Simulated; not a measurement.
CdSe (rock salt, Fm-3m) is relaxed with PBE (plane waves, PAW). What lattice parameters of the conventional cell result?

a = 5.737 Å.

Is it a metal or does it have a gap at this level?

No gap at this level.

This is a known high-pressure phase of the composition, computed here at zero pressure and temperature. The PBE relaxation kept the symmetry of its start; whether a distortion lowers the energy is not shown. Scalar-relativistic: spin–orbit coupling is off unless named, which matters more the heavier the elements.

Potentials: the later of the program's two PAW sets.
